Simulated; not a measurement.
# zincblende-structured ThSb

The computed numbers are results of PBEsol, scalar-relativistic (no spin polarisation) in a plane-wave PAW code at 420 eV, Γ-centred 8×8×8 mesh, 0.05 eV Gaussian smearing; PAW files: the program's generated set soft_2.

```yaml
crystal:
  lattice:
    - [0.00000, 3.49727, 3.49727]
    - [3.49727, 0.00000, 3.49727]
    - [3.49727, 3.49727, 0.00000]
  atoms:
    - { symbol: Th, position: [0.00000, 0.00000, 0.00000] }
    - { symbol: Sb, position: [0.25000, 0.25000, 0.25000] }
```

The start was a prototype's sites filled with these elements. The Crystallography Open Database lists the compound in space group Fm-3m (rock salt), so this is a trial structure.

Task: Which orbitals carry the states at the Fermi level, and how many states are there?

Result: Within 0.1 eV of it: Th 6d 64 %, Th 5f 24 % (shares among the projected shells). The density of states at the Fermi level is about 2.3 states/eV per cell, averaged over 0.3 eV.

Density of states (tetrahedra, averaged over 0.5 eV; states/eV per cell of 2 atoms; energy in eV from the Fermi level; projections on Löwdin-orthogonalised atomic orbitals, summed over sites):

| E | total | Th 5f | Th 6d | Sb 5p | Th 7s | Sb 5s |
| --- | --- | --- | --- | --- | --- | --- |
| -3.60 | 1.2 | 0.0 | 0.3 | 0.6 | 0.2 | 0.0 |
| -3.10 | 2.8 | 0.1 | 0.6 | 1.5 | 0.5 | 0.0 |
| -2.60 | 4.1 | 0.2 | 1.6 | 2.2 | 0.0 | 0.0 |
| -2.10 | 2.9 | 0.2 | 0.9 | 1.7 | 0.0 | 0.0 |
| -1.60 | 0.9 | 0.1 | 0.2 | 0.6 | 0.0 | 0.0 |
| -1.10 | 0.0 | 0.0 | 0.0 | 0.0 | 0.0 | 0.0 |
| -0.60 | 0.1 | 0.0 | 0.1 | 0.0 | 0.0 | 0.0 |
| -0.10 | 2.5 | 0.4 | 1.7 | 0.1 | 0.1 | 0.0 |
| 0.40 | 5.0 | 2.6 | 2.0 | 0.1 | 0.2 | 0.0 |
| 0.90 | 14.6 | 12.9 | 1.4 | 0.1 | 0.1 | 0.0 |
| 1.40 | 13.2 | 9.7 | 3.2 | 0.2 | 0.1 | 0.0 |
| 1.90 | 2.9 | 0.7 | 1.6 | 0.2 | 0.3 | 0.0 |
| 2.40 | 0.7 | 0.1 | 0.3 | 0.1 | 0.1 | 0.0 |
| 2.90 | 1.4 | 0.2 | 0.7 | 0.2 | 0.1 | 0.1 |
| 3.40 | 2.2 | 0.1 | 1.1 | 0.4 | 0.1 | 0.2 |
| 3.90 | 3.3 | 0.2 | 1.4 | 0.8 | 0.2 | 0.2 |

With 27 valence electrons in the calculation's cell and no magnetic order, the bands, two electrons each, can't all be full or empty: band theory demands a metal. (Only strong correlation, outside this picture, could make a Mott insulator of it.) A formal count (Th⁴⁺, Sb³⁻) leaves 1 electron a formula unit beyond the anions' closed shells. It goes into the bands above the anion p states, which fits the metal found.

Spin–orbit coupling, which matters for such heavy elements, is left out. Spin polarisation wasn't tried.

Time and hardware: a run of the PBEsol single point behind this (2 atoms in its input) needed 14 s of wall time on 4 threads of Arm Neoverse N1, with a peak memory of 0.47 GiB. Command: `dft run input.yaml --threads 4 --pin off --max-ram 4096MiB --backend cpu --events-out ev --progress --plain --runs-dir out`. The host was shared with other jobs. The program was a development build.
